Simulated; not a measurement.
SrClF in space group P4/nmm (No. 129; Sr on 2c, F on 2a, Cl on 2c), the unnamed program at the PBE level (PAW). The conduction-band minimum lies at Γ, with 1 equivalent valley. Second derivatives d²E/dk² of the lowest band at one valley (eV·Å²), along Cartesian directions:

| direction | d²E/dk² |
|---|---|
| [100] | 15.42 |
| [010] | 15.42 |
| [001] | 8.327 |
| [110] | 15.42 |
| [101] | 11.87 |
| [011] | 11.87 |

Question: Find the principal effective masses, the density-of-states mass and the conductivity mass.

Answer: Off-diagonal terms follow from H_xy = H[110] − (H_xx + H_yy)/2, and m*/mₑ = 7.620 eV·Å² over each eigenvalue: 0.49, 0.49, 0.92. One valley's DOS mass (m₁m₂m₃)^(1/3) = 0.61, conductivity mass 3/(Σ 1/mᵢ) = 0.58 mₑ.

Question: What effective density of states Nc follows at 300 K for parabolic valleys?

Answer: Nc = 2.509e19 × 1 × (0.61)^(3/2) ≈ 1.2e19 cm⁻³.

The workflow started from an entry of the Crystallography Open Database (COD). Its standing as an ambient phase is unchecked. Symmetry was held in the PBE relaxation; its stability against distortions is not shown here. Spin–orbit coupling is left out wherever it is not named.

Potentials: the later of the program's two PAW sets.

Edges and masses are those of Kohn–Sham bands, whose gap is no quasiparticle gap.
